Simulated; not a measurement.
In plane-wave PAW PBE, TaTe in the CsCl type structure (Pm-3m) relaxes to a = 3.419 Å. Its formation energy from the elements is 0.21 eV/atom, with no fitted shifts.

Electronic character: metallic (no gap). Gap from PBE with spin–orbit coupling: none (metallic).

The bulk modulus is 145 GPa.

The start of the workflow was typed in or built on a structure type; neither database checked (COD, Materials Project) lists it. Its standing as an ambient phase is unchecked. The PBE relaxation kept the symmetry of its start; its stability against distortions is not shown here. No spin polarisation was allowed. Its formation energy is positive at this level, so the cell may be metastable or incomplete. With an odd number of electrons in the cell and no spin polarisation, the count alone makes it a metal. The references are the lowest solids computed at this level, not always the standard phases. Scalar-relativistic: spin–orbit coupling is off unless named, which matters more the heavier the elements.

Potentials: the earlier of the program's two PAW sets.
